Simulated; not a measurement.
Li₃Sb in space group Fm-3m (No. 225; Li on 4b, Li on 8c, Sb on 4a), PBE (plane waves, PAW). The conduction-band minimum lies at X, with 3 equivalent valleys. Second derivatives d²E/dk² of the lowest band at one valley (eV·Å²), along Cartesian directions:

```
direction  d²E/dk²
---------  -------
[100]        9.667
[010]        27.22
[001]        27.22
[110]        18.44
[101]        18.44
[011]        27.18
```

Problem. Find the principal effective masses, the density-of-states mass and the conductivity mass.

Solution. Off-diagonal terms follow from H_xy = H[110] − (H_xx + H_yy)/2, and m*/mₑ = 7.620 eV·Å² over each eigenvalue: 0.28, 0.28, 0.79. One valley's DOS mass (m₁m₂m₃)^(1/3) = 0.40, conductivity mass 3/(Σ 1/mᵢ) = 0.36 mₑ.

Problem. What effective density of states Nc follows at 300 K for parabolic valleys?

Solution. Nc = 2.509e19 × 3 × (0.40)^(3/2) ≈ 1.9e19 cm⁻³.

The workflow started from a Materials Project entry (that database holds measured and hypothetical structures alike); the Crystallography Open Database files this formula in space group No. 225, but the cells were not matched. Whether it is the stable phase at ambient conditions was not checked. The PBE relaxation kept the symmetry of its start; whether a distortion lowers the energy is not shown. Scalar-relativistic: spin–orbit coupling is off unless named, which matters more the heavier the elements.

Potentials: the later of the program's two PAW sets.

Edges and masses are those of Kohn–Sham bands, whose gap is no quasiparticle gap.
